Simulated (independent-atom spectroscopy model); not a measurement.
Model calculation of the refractive index n = 1 − δ + i β from Henke atomic scattering factors, independent atoms; the tables cover 30 eV to 30 keV.

The intended calculation: Hg₂TeBr₃, density 6.534 g/cm³, photon energy 6403.8 eV.

Question: The run returned δ = 2.650e-02 and β = 3.340e-03. What was wrong with the input?

Answer: The density was typed in kg/m³, 1000 times too large, and δ and β scale with it. The sound input gives δ = 2.650e-05 and β = 3.340e-06. The typed input was:

```yaml
formula: Hg2TeBr3
density: 6534   # g/cm3
photon_energy: 6403.8   # eV
```
